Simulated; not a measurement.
PtS in space group P4_2/mmc (No. 131; Pt on 2c, S on 2e) at seven volumes, r²SCAN (plane waves, PAW), shape and atoms relaxed at each. One row is withheld.

```
V (Å³/atom)  P (GPa)  gap on the k-mesh (eV)
-----------  -------  ----------------------
16.988             ?                       ?
17.548          9.54                    0.94
18.109          4.41                    0.87
18.669          0.00                    0.79
19.229         -3.78                    0.70
19.789         -6.99                    0.62
20.349         -9.72                    0.53
```

Fit the shown pressures and predict the withheld one.

Third-order Birch–Murnaghan: P = (3/2)B₀(x^(7/2) − x^(5/2))[1 + (3/4)(B′ − 4)(x − 1)] with x = (V₀/V)^(2/3). Least squares on the six rows gives V₀ = 18.668 Å³/atom, B₀ = 135.4 GPa, B′ = 4.23. At V = 16.988, x = 1.0649 and P = 15.59 GPa. The run itself gave 15.48 GPa.

Do the same for the gap.

A parabola in y = ln(V/V₀) gives E_g = 0.79 + (-2.7)y + (-3)y² eV; at y = -0.0943 that is 1.01 eV. The run gave 0.99 eV.

The workflow started from a Materials Project entry (that database holds measured and hypothetical structures alike); the Crystallography Open Database files this formula in space group No. 131, but the cells were not matched. Whether it is the stable phase at ambient conditions was not checked. Symmetry was held in the r²SCAN relaxation; whether a distortion lowers the energy is not shown. No spin polarisation was allowed. Scalar-relativistic: spin–orbit coupling is off unless named, which matters more the heavier the elements.

Potentials: the later of the program's two PAW sets.
